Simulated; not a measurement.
Settings and field gradients in CdSe with Sn replacing Cd

Cell: a supercell of CdSe (wurtzite type, P6_3mc) built from a structure deposited in the COD (the entry's cell lengths or inner coordinates differ somewhat from later room-temperature determinations), with all atoms left at the host's positions.

```yaml
crystal:
  lattice:
    - [8.60000, 0.00000, 0.00000]
    - [-4.30000, 7.44782, 0.00000]
    - [0.00000, 0.00000, 14.04000]
  atoms:
    - { symbol: Sn, position: [0.16667, 0.33333, 0.00000] }
    - { symbol: Cd, position: [0.16667, 0.33333, 0.50000] }
    - { symbol: Cd, position: [0.16667, 0.83333, 0.00000] }
    - { symbol: Cd, position: [0.16667, 0.83333, 0.50000] }
    - { symbol: Cd, position: [0.66667, 0.33333, 0.00000] }
    - { symbol: Cd, position: [0.66667, 0.33333, 0.50000] }
    - { symbol: Cd, position: [0.66667, 0.83333, 0.00000] }
    - { symbol: Cd, position: [0.66667, 0.83333, 0.50000] }
    - { symbol: Cd, position: [0.33333, 0.16667, 0.25000] }
    - { symbol: Cd, position: [0.33333, 0.16667, 0.75000] }
    - { symbol: Cd, position: [0.33333, 0.66667, 0.25000] }
    - { symbol: Cd, position: [0.33333, 0.66667, 0.75000] }
    - { symbol: Cd, position: [0.83333, 0.16667, 0.25000] }
    - { symbol: Cd, position: [0.83333, 0.16667, 0.75000] }
    - { symbol: Cd, position: [0.83333, 0.66667, 0.25000] }
    - { symbol: Cd, position: [0.83333, 0.66667, 0.75000] }
    - { symbol: Se, position: [0.16667, 0.33333, 0.19250] }
    - { symbol: Se, position: [0.16667, 0.33333, 0.69250] }
    - { symbol: Se, position: [0.16667, 0.83333, 0.19250] }
    - { symbol: Se, position: [0.16667, 0.83333, 0.69250] }
    - { symbol: Se, position: [0.66667, 0.33333, 0.19250] }
    - { symbol: Se, position: [0.66667, 0.33333, 0.69250] }
    - { symbol: Se, position: [0.66667, 0.83333, 0.19250] }
    - { symbol: Se, position: [0.66667, 0.83333, 0.69250] }
    - { symbol: Se, position: [0.33333, 0.16667, 0.44250] }
    - { symbol: Se, position: [0.33333, 0.16667, 0.94250] }
    - { symbol: Se, position: [0.33333, 0.66667, 0.44250] }
    - { symbol: Se, position: [0.33333, 0.66667, 0.94250] }
    - { symbol: Se, position: [0.83333, 0.16667, 0.44250] }
    - { symbol: Se, position: [0.83333, 0.16667, 0.94250] }
    - { symbol: Se, position: [0.83333, 0.66667, 0.44250] }
    - { symbol: Se, position: [0.83333, 0.66667, 0.94250] }
```

Atoms are numbered from 1 in the order listed; like atoms form one site, named after its first atom.

Reference run. Computed with an electronic-structure code: DFT, PBE, plane waves and PAW, scalar-relativistic, 420 eV cutoff, Γ-centred 3×3×2 k-points, Fermi–Dirac smearing 0.01 eV.

It gives V_zz (10²¹ V/m²) Sn 4.39 (η 0.00), Cd10 3.87 (η 0.04), Se26 -2.59 (η 0.88), among others. Each of these runs changes the input as listed (caps on SCF iterations aside):

A. kpoints.mp_grid.grid: [3, 3, 2] → [4, 4, 3]; scf.convergence.dr2_threshold: not typed → 1e-05
B. scf.initial_density.chi_scale: not typed → 0.0

Task: How does each run end, and how far do the gradients move?

Result: 

```tsv
run	Sn V_zz (η)	Cd10 V_zz (η)	Se26 V_zz (η)	largest change of a gradient tensor, all atoms	note
A	4.43 (0.00)	3.82 (0.03)	-2.60 (0.78)	0.20	converged
B	4.39 (0.00)	3.87 (0.04)	-2.59 (0.88)	0.00	converged
```

Run A moves them most, on Se32 (V_zz from -2.01 to -2.21); against its own size the tensor moves most on Se17 among sites above 0.3 (by 0.15, V_zz from 0.55 to 0.40).

Run A changes kpoints.mp_grid.grid, scf.convergence.dr2_threshold together, so the table can't tell their shares apart.

On the reference run: The run isn't spin-polarised, and a state with spin may lie lower. The defect repeats with the cell of 32 atoms, so it feels its images: sites between two images don't show the values beside a lone defect, and zeros or small values of η there can come from the images' arrangement. Cd and Se carry a gradient in the pure host already, so the values there aren't the defect's effect alone. The defect cell has no gap above 0.1 eV on its mesh, so the values can hang on the smearing and the k-mesh. Without spin–orbit coupling (the program notes it for Cd and Sn) the gradients can shift by some per cent, and by up to a factor of two, as the program warns. The neighbours have not yet relaxed around the defect (largest force 1.3 eV/Å), so a real crystal will differ.

Cost: 3 timed runs behind this (inputs of 32 atoms) took 1.9 to 3.7 min of wall time each, on 4 threads of Arm Neoverse V2. Launch command: `dft run input.yaml --threads 4 --pin off --max-ram 8192MiB --backend cpu --events-out ev --progress --plain --runs-dir out`. The machines were shared, and the program was a development build.
